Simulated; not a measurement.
PtI₂Cl₆, settings compared

Launch command:

```bash
dft run input.yaml --threads 1 --pin off --max-ram 2560MiB --backend cpu --events-out ev --progress --plain --runs-dir out
```

Input:

```yaml
crystal:
  lattice:
    - [0.0, 5.087725, 5.087725]
    - [5.087725, 0.0, 5.087725]
    - [5.087725, 5.087725, 0.0]
  atoms:
    - { symbol: Pt, position: [0.0, 0.0, 0.0] }
    - { symbol: I, position: [0.25, 0.25, 0.25] }
    - { symbol: I, position: [0.75, 0.75, 0.75] }
    - { symbol: Cl, position: [0.77, 0.23, 0.23] }
    - { symbol: Cl, position: [0.23, 0.77, 0.23] }
    - { symbol: Cl, position: [0.23, 0.77, 0.77] }
    - { symbol: Cl, position: [0.77, 0.23, 0.77] }
    - { symbol: Cl, position: [0.23, 0.23, 0.77] }
    - { symbol: Cl, position: [0.77, 0.77, 0.23] }
  symmetry: { tolerance: 0.0003 }
kpoints:
  mp_grid: { grid: [3, 3, 3], shift: [0, 0, 0] }
magnetization:
  spin_polarized: false
scf:
  occupations: { method: fermi_dirac }
hamiltonian:
  pseudopotentials: { kind: paw }
  xc: pbe
basis:
  ecutwfc: 420
output:
  forces: true
  stress: true
  eigenvalues: true
  write_density: true
  write_potential: true
  elf: true
  volumetric_format: npy
```

Origin of the cell: a known structure type with other elements, at an estimated volume, so it need not be a known compound.

The smearing width isn't typed, so it takes its default of 0.1 eV.

Output of this run (shortened):

```
Pseudopotentials: kind: paw
Pseudopotential: Pt, paw, valence charge 18, recommended cutoff 420 eV (normal), Pt.paw
Pseudopotential: I, paw, valence charge 17, recommended cutoff 420 eV (normal), I.paw
Pseudopotential: Cl, paw, valence charge 7, recommended cutoff 420 eV (normal), Cl.paw
Functional definition: PBE
  exchange = pbe_x(kappa = kappa, mu = beta*pi^2/3)
  correlation = pbe_c(beta = beta)
Crystal: 9 atoms, lattice volume = 263.391 Å³
Basis set: ecut = 420 eV, 5065 PW (Γ), exchange–correlation on 100×100×100 points (8 copies of the dense FFT grid, shifted against one another)
Bands: 57, of which v1, the nominal top of the filled ones, is band 47 counted from 1 (46 counted from 0)
Symmetry: 48 space group operations
Space group: Fm-3m (ITA 225), of the structure as read, at distance tolerance 1.9e-3 Å
[… 7 lines left out …]
Initial density: superposition of atomic densities (neutral atoms: chi_scale 0, normalization atom), corrected by the library's trained network
Functional: x = pbe(κ = 0.804, μ = 0.219515), c = pbe(β = 0.066725)
SCF iter   1: F=—  HF=-34026.333632 eV  Δρ=1.14e-3  dr2=4.01e-3  defer=3
SCF iter   2: F=—  HF=-34026.335199 eV  Δρ=6.98e-4  dr2=2.23e-3  defer=5
SCF iter   3: F=—  HF=-34026.334938 eV  Δρ=3.59e-4  dr2=8.92e-4  defer=5
SCF iter   4: F=—  HF=-34026.334786 eV  Δρ=1.89e-4  dr2=3.17e-4  defer=5
SCF iter   5: F=—  HF=-34026.334748 eV  Δρ=1.14e-4  dr2=9.50e-5  defer=5
SCF iter   6: F=—  HF=-34026.334553 eV  Δρ=3.08e-5  dr2=3.50e-6  defer=5
SCF iter   7: F=—  HF=-34026.334553 eV  Δρ=6.41e-6  dr2=1.25e-7  defer=5
SCF iter   8: F=-34026.334553 eV  HF=-34026.334553 eV  Δρ=1.06e-6  dr2=4.76e-9
SCF 1 converged in 8 iterations: F = -34026.334553 eV  dr2 = 4.76e-9
SCF converged after 8 iterations
Free energy (F): -34026.334553 eV
Harris-Foulkes:  -34026.334553 eV  (|F-HF|=1.40e-9)
Internal energy: -34025.938000 eV  (E = F + TS)
E sigma→0 (E₀):  -34026.136277 eV
Entropy (-TS):   -0.396552 eV (-44.061 meV/atom)
Fermi energy:    3.623345 eV
--- Per-component energies (eV) ---
  E_band       = -1416.910140
  E_kinetic    = 1965.249017
  E_local      = -9407.098657  (includes V_loc(G=0)·N_el)
  E_nonlocal   = 183.704291
  E_hartree    = 4105.106924
  E_xc         = -1151.042762
  E_vxc        = -1279.057636  (∫ρ·V_xc dr)
  E_paw        = -23034.045833  (= ΣΔE_a)
  E_vpaw       = -1089.919056  (= ΣTr[D̂ρ^β])
  E_aug_tail   = 0.000701  (compensation charges beyond the density's cutoff)
  E_ewald      = -6687.811681
  E_smearing   = -0.396552  (= −TS)
  Σ components = -34026.334553   (vs F -34026.334553, Δ=0.00e0)
--- Forces (eV/Å), atoms counted from 1 ---
  atom   1  Pt    -0.000000     0.000000     0.000000
  atom   2  I      0.000000    -0.000000    -0.000000
  atom   3  I      0.000000    -0.000000     0.000000
  atom   4  Cl    -0.157429    -0.000000     0.000000
  atom   5  Cl     0.000000    -0.157429    -0.000000
  atom   6  Cl     0.157429     0.000000     0.000000
  atom   7  Cl    -0.000000     0.157429     0.000000
  atom   8  Cl    -0.000000    -0.000000    -0.157429
  atom   9  Cl    -0.000000     0.000000     0.157429
  max |Σ_I F_I| component: 4.08e-17 eV/Å
--- Stress (GPa, compression-positive) ---
       -0.961967       0.000000      -0.000000
        0.000000      -0.961967       0.000000
        0.000000       0.000000      -0.961967
  P = ⅓ Tr σ = -0.9620 GPa (-9.620 kbar)
```

The same input was run again with these changes:

1. `kpoints.mp_grid.grid` [3, 3, 3] → [2, 2, 2]; `hamiltonian.hubbard` default → { sites: [{ species: Pt, l: d, u_eff: 3.0 }], double_counting: fll }
2. `basis.ecutrho_ratio` default → 9
3. `kpoints.mp_grid.grid` [3, 3, 3] → [4, 4, 4]
4. `magnetization` { spin_polarized: false } → { spin_polarized: true, initial_magnetization: 7 }; `scf.max_iter` default → 75; typed moments: none

```tsv
run	end	SCF iterations	P (GPa)	max force component (eV/Å)	moment (μB)	ΔE(σ→0) (meV/atom)
base	converged	8	-0.96	0.157	–	0
1	converged	11	-0.92	0.051	–	–
2	converged	8	-0.96	0.157	–	0.00
3	converged	8	-0.82	0.176	–	9.26
4	converged	14	-0.72	0.153	2.58	-8.85
```

Energies are compared only where functional, datasets, charge and starting cell are the same.


Caveats of the base run: no moments, though an odd count or open d shells may carry them; no spin-orbit coupling, though heavy elements are present; the k mesh is coarse if the cell is a metal.

Run 4: one start, so the magnetic state may not be the lowest.

The base run took 1.7 s on 1 thread of AMD EPYC 9R45 96-Core Processor (Zen 5) (shared host), peak memory 0.56 GiB, from the program's own first density.
